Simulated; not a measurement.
A run. Input:

Input:
```yaml
crystal:
  lattice:
    - [2.6716733809, 0.0, 0.0]
    - [-1.3358366905, 2.3137370185, 0.0]
    - [0.0, 0.0, 2.5749453689]
  atoms:
    - { symbol: Cr, position: [0.6666666667, 0.3333333333, 0.5] }
    - { symbol: N, position: [0.3333333333, 0.6666666667, 0.0] }
kpoints:
  mp_grid: { grid: [17, 17, 16] }
  band_path:
    path:
      - [[0.0, 0.0, 0.0], [0.5, 0.0, 0.0], [0.3333333333, 0.3333333333, 0.0], [0.0, 0.0, 0.0], [0.0, 0.0, 0.5], [0.5, 0.0, 0.5], [0.3333333333, 0.3333333333, 0.5], [0.0, 0.0, 0.5]]  # Γ-M-K-Γ-A-L-H-A
      - [[0.5, 0.0, 0.5], [0.5, 0.0, 0.0]]  # L-M
      - [[0.3333333333, 0.3333333333, 0.5], [0.3333333333, 0.3333333333, 0.0]]  # H-K
    npoints: 12
hamiltonian:
  xc: r2scan
  pseudopotentials: { kind: paw }
magnetization: { spin_polarized: true }
scf:
  n_extra_bands: 8
  convergence: { dr2_threshold: 0.0000000001 }
  occupations: { method: gaussian, width: 0.05 }
checkpoint: { write: metal.run }
output:
  forces: true
  stress: true
  eigenvalues: true
  cutoff_correction: 700 eV
  dos:
    e_range: [-15.0, 12.0]
    de: 0.05
    nscf_kmesh: { grid: [27, 27, 24] }
    projected: { site_lists: { cell: [Cr, N] } }
```

Output (shortened):

```
Pseudopotential: Cr, paw, valence charge 14
Pseudopotential: N, paw, valence charge 5
Functional definition: r2SCAN
Crystal: 2 atoms, lattice volume = 15.917 Å³
Basis set: ecut = 500 eV, 405 PW (Γ), exchange–correlation on 80×80×80 points (64 copies of the dense FFT grid, shifted against one another)
Bands: 18, of which v1, the nominal top of the filled ones, is band 10 counted from 1 (9 counted from 0)
Symmetry: 12 space group operations
Space group: P-6m2 (ITA 187), of the structure as read, at distance tolerance 2.5e-5 Å
k-points: 297 of 4624 (time reversal used)
SCF iter   1: F=—  HF=-3766.139320 eV  |F-HF|=—  |Δ(HF+E_count)|=         —  Δρ=5.71e-2 (↑5.71e-2 ↓5.39e-2)  dr2=1.48e0  dr2_τ=1.63e-2  dr2_m=3.44e-3  M=0.332 μB ∫|m|=0.452 μB  β_m=1.00  ethr=3.10e-3  ⟨swp⟩=4.8  Hψ=44944  notcnv=0  defer=33
Mixer restart at iter 1: flushing history
preconditioner: auto → none
SCF iter   2: F=—  HF=-3766.763488 eV  |F-HF|=—  |Δ(HF+E_count)|=   6.24e-1  Δρ=3.52e-2 (↑3.25e-2 ↓3.52e-2)  dr2=6.07e-1  dr2_τ=5.37e-3  dr2_m=5.42e-4  M=0.334 μB ∫|m|=0.459 μB  β_m=0.56  ethr=3.10e-3  ⟨swp⟩=2.2  Hψ=18848  notcnv=0  defer=2377  κ⁻¹=1.0e0(r=1)
SCF iter   3: F=—  HF=-3768.077058 eV  |F-HF|=—  |Δ(HF+E_count)|=    1.31e0  Δρ=1.28e-2 (↑1.22e-2 ↓1.28e-2)  dr2=6.61e-2  dr2_τ=1.11e-3  dr2_m=1.31e-3  M=0.338 μB ∫|m|=0.471 μB  β_m=1.00  ethr=3.10e-3  ⟨swp⟩=3.1  Hψ=18037  notcnv=0  defer=2377  κ⁻¹=5.6e-2(r=2)…
SCF iter   4: F=—  HF=-3768.401162 eV  |F-HF|=—  |Δ(HF+E_count)|=         —  Δρ=6.90e-3 (↑6.90e-3 ↓6.80e-3)  dr2=1.65e-2  dr2_τ=3.81e-4  dr2_m=5.14e-4  M=0.361 μB ∫|m|=0.497 μB  β_m=1.00  ethr=3.48e-4  ⟨swp⟩=2.2  Hψ=18682  notcnv=0  defer=2373
Mixer restart at iter 4: flushing history
SCF iter   5: F=—  HF=-3768.447451 eV  |F-HF|=—  |Δ(HF+E_count)|=   4.63e-2  Δρ=5.19e-3 (↑4.97e-3 ↓5.19e-3)  dr2=9.07e-3  dr2_τ=1.75e-4  dr2_m=5.00e-4  M=0.379 μB ∫|m|=0.522 μB  β_m=1.00  ethr=8.70e-5  ⟨swp⟩=2.4  Hψ=14520  notcnv=0  defer=2373  κ⁻¹=1.0e0(r=1)
SCF iter   6: F=—  HF=-3768.505761 eV  |F-HF|=—  |Δ(HF+E_count)|=   5.83e-2  Δρ=1.23e-3 (↑1.18e-3 ↓1.23e-3)  dr2=1.73e-4  dr2_τ=9.70e-6  dr2_m=9.09e-5  M=0.424 μB ∫|m|=0.591 μB  β_m=1.00  ethr=4.77e-5  ⟨swp⟩=2.3  Hψ=17942  notcnv=0  defer=2373  κ⁻¹=2.4e-2(r=2)…
SCF iter   7: F=—  HF=-3768.506706 eV  |F-HF|=—  |Δ(HF+E_count)|=   9.45e-4  Δρ=6.76e-4 (↑6.63e-4 ↓6.76e-4)  dr2=6.73e-5  dr2_τ=3.47e-6  dr2_m=1.95e-5  M=0.430 μB ∫|m|=0.601 μB  β_m=1.00  ethr=9.09e-7  ⟨swp⟩=2.3  Hψ=19601  notcnv=0  defer=2329  κ⁻¹=4.6e-3(r=3)…
SCF iter   8: F=—  HF=-3768.507110 eV  |F-HF|=—  |Δ(HF+E_count)|=   4.04e-4  Δρ=2.57e-4 (↑2.57e-4 ↓2.55e-4)  dr2=1.39e-5  dr2_τ=6.42e-7  dr2_m=1.05e-6  M=0.436 μB ∫|m|=0.609 μB  β_m=1.00  ethr=3.54e-7  ⟨swp⟩=2.0  Hψ=16296  notcnv=0  defer=2329  κ⁻¹=5.0e-4(r=4)…
SCF iter  19: F=-3768.507291 eV  HF=-3768.507291 eV  |F-HF|=3.00e-11  |Δ(HF+E_count)|=  2.18e-11  Δρ=4.50e-7 (↑4.50e-7 ↓3.98e-7)  dr2=6.34e-13  dr2_τ=1.05e-12  dr2_m=2.61e-11  M=0.436 μB ∫|m|=0.606 μB  ethr=1.00e-12  ⟨swp⟩=6.9  Hψ=49034  notcnv=0
SCF 1 converged in 19 iterations: F = -3768.507291 eV  dr2 = 6.34e-13
Stability not checked (another_mixer)
NSCF: frozen V_eff on 111 k-points
NSCF: frozen V_eff on 975 k-points
SCF converged after 19 iterations
Magnetization: 0.4361 μB (9.7181 up, 9.2819 down)
Absolute magnetization: 0.6059 μB (∫|ρ↑−ρ↓|, with the PAW one-centre terms)
Spin contamination: 0.0104 ħ² per cell (⟨S²⟩ above its minimum at these occupations)
Per-site moments (μB) at R_I (Å): [(0.45996718251561813, 0.8287930315927864), (-0.07710561678972218, 0.8287930315927864)]
Free energy (F): -3768.507291 eV
Harris-Foulkes:  -3768.507291 eV  (|F-HF|=3.00e-11)
Internal energy: -3768.505936 eV  (E = F + TS)
E sigma→0 (E₀):  -3768.506614 eV
Entropy (-TS):   -0.001355 eV (-0.678 meV/atom)
Estimated correction to a cutoff of 700 eV: -0.004477 eV
Fermi energy:    19.819371 eV
--- Per-component energies (eV) ---
  E_band       = -128.957429
  E_kinetic    = 477.560397
  E_local      = -1300.324401  (includes V_loc(G=0)·N_el)
  E_nonlocal   = 123.787854
  E_hartree    = 552.326686
  E_xc         = -198.500261
  E_vxc        = -286.296602  (∫ρ·V_xc dr)
  E_paw        = -1330.807754  (= ΣΔE_a)
  E_vpaw       = -265.678337  (= ΣTr[D̂ρ^β])
  E_aug_tail   = 0.000251  (compensation charges beyond the density's cutoff)
  E_vtau       = 17.340068  (kinetic-family band-sum trace: ∫τ·v_τ [+ j·A + Jᵃ·Aᵃ] dr)
  E_ewald      = -2092.246816
  E_core_change = -0.301892  (= ΣΔE_core)
  E_smearing   = -0.001355  (= −TS)
  E_closure    = 0.000000  (closes the sum)
  Σ components = -3768.507291   (vs F -3768.507291, Δ=0.00e0)
  [band-id]    e_kinetic+e_local+e_nonlocal+2·e_hartree+e_vxc+e_vpaw+e_augmentation_tail+e_vtau = -128.957398   (vs E_band -128.957429, Δ=3.08e-5)
--- Forces (eV/Å), atoms counted from 1 ---
  atom   1  Cr     0.00000000     0.00000000     0.00000000
  atom   2  N      0.00000000     0.00000000     0.00000000
  max |Σ_I F_I| component: 1.50e-16 eV/Å
--- Stress (GPa, compression-positive) ---
        0.008207       0.000000       0.000000
        0.000000       0.008207       0.000000
        0.000000       0.000000       0.003809
  P = ⅓ Tr σ = 0.0067 GPa (0.067 kbar)
--- Band table (eV; the first three rows and the last of 594) ---
  k-point 0 ↑: bands = ["-56.2740", "-26.3502", "-26.0770", "-26.0770", "-0.0562", "14.7455", "14.7455", "15.4055", "17.0674", "19.6083", "19.6083", "22.0751", "22.0751", "26.0822", "36.0495", "38.4324", "38.4324", "44.3869"]
  k-point 1 ↑: bands = ["-56.2717", "-26.3705", "-26.0752", "-26.0752", "0.0172", "14.7814", "14.7814", "15.1092", "17.2421", "19.4773", "19.4773", "22.1217", "22.1217", "26.2105", "36.1926", "38.5476", "38.5476", "43.7758"]
  k-point 2 ↑: bands = ["-56.2651", "-26.4282", "-26.0700", "-26.0700", "0.2320", "14.3912", "14.8843", "14.8843", "17.6389", "19.1520", "19.1520", "22.2017", "22.2017", "26.5639", "36.5067", "38.8946", "38.8946", "42.9741"]
  k-point 296 ↓: bands = ["-55.3890", "-26.0308", "-25.6460", "-25.5759", "3.1250", "11.0134", "11.9329", "14.5969", "18.3545", "20.8896", "21.8705", "22.8642", "24.6360", "28.3065", "32.7679", "35.7678", "37.0688", "41.6959"]
```

Cost: roughly 2.9 core-minutes on shared cores.

The first step of the workflow began from a Materials Project structure, measured or hypothetical; the Crystallography Open Database copy checked does not list it. COD files the formula under space group No. 225, so this cell is another polymorph or a model. Whether it is the stable phase at ambient conditions was not checked. The cell was relaxed with r²SCAN under the symmetry of its start; whether a distortion lowers the energy is not shown. The run started spin-polarised, from site moments left out of the input above. The final state is ferromagnetic, the only order run, not a proven ground state. The cell computed holds one magnetic atom, so no antiferromagnetic order was within reach. Other orbital occupations within this spin state were not tried. No Hubbard U is applied. For itinerant 3d metals, meta-GGAs of the SCAN family and hybrids are commonly reported to give too large moments. The moment is not shown to be converged in the k-mesh: a 14×14×13 mesh on almost the same cell gives 0.36 μB, against 0.44 μB here.

Potentials: the later of the program's two PAW sets.

The program is a plane-wave DFT code.
